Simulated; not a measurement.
With PBEsol (plane waves, PAW), Ag in the cubic phase (Fd-3m; Ag on 8a, Ag on 16d) relaxes to a = 7.543 Å.

Electronic character: metallic (no gap). Gap from PBEsol with spin–orbit coupling: none (metallic).

The bulk modulus is 102 GPa. The highest mode at Γ lies at 8.72 THz.

The start of the workflow was typed in or built on a structure type; neither database checked (COD, Materials Project) lists it. It is not the phase usual at ambient conditions (space group No. 225). The cell was relaxed with PBEsol under the symmetry of its start. At this level the phase is dynamically unstable (imaginary phonons). The run is not spin-polarised. As this level gives no gap, phonon frequencies hold no LO–TO term and depend on the k-mesh and smearing (Fermi–Dirac, 0.1 eV here). Spin–orbit coupling is left out wherever it is not named.

Potentials: the earlier of the program's two PAW sets. The files were generated under PBE; for other functionals the program regenerates the frozen cores, and for LDA and PBEsol the local potential too.
